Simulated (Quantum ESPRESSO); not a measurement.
```
HfOS
1.0
    5.65966     0.00000     0.00000
    0.00000     5.65966     0.00000
    0.00000     0.00000     5.65966
Hf S O
4 4 4
Cartesian
  3.84591   4.64358   1.01608
  4.64358   1.01608   3.84591
  1.01608   3.84591   4.64358
  1.81375   1.81375   1.81375
  5.19778   2.36795   0.46188
  3.29171   3.29171   3.29171
  2.36795   0.46188   5.19778
  0.46188   5.19778   2.36795
  2.29154   3.36812   0.53829
  0.53829   2.29154   3.36812
  5.12137   5.12137   5.12137
  3.36812   0.53829   2.29154
```
The geometry is a computed Materials Project entry, not a measured one. It is HfSO in P2₁3; whether this form has been observed was not checked. Stability against distortions was not tested. The run has no spin polarisation.

A lattice sum over point charges, one formal value an element (Hf +4, S -2, O -2), with no Sternheimer factor, costs far less than a self-consistent run. Taken along the main axis of each site's self-consistent tensor, it gives:

```json
[
 {"site": "Hf (atoms 1, 2, 3, 4)", "V along that axis, point charges (a.u.)": "0.033"},
 {"site": "S (atoms 5, 6, 7, 8)", "V along that axis, point charges (a.u.)": "-0.002"},
 {"site": "O (atoms 9, 10, 11, 12)", "V along that axis, point charges (a.u.)": "-0.180"}
]
```

How do the values of a PBE PAW density (pw.x of a modified build of Quantum ESPRESSO, JTH datasets) with the all-electron reconstruction of Petrilli and co-workers compare?


```
site  Vzz, PAW (a.u.)  PAW over point charges
----  ---------------  ----------------------
Hf              1.485                      44
S              -0.212                       –
O              -0.223                     1.2
```
  Cores are frozen. Against all-electron runs on small test molecules, this scheme's |Vzz| missed by −3 % on S, −2 to +6 % on O. Hf had no test against all-electron runs. Spin–orbit coupling is left out, a limit on Hf.
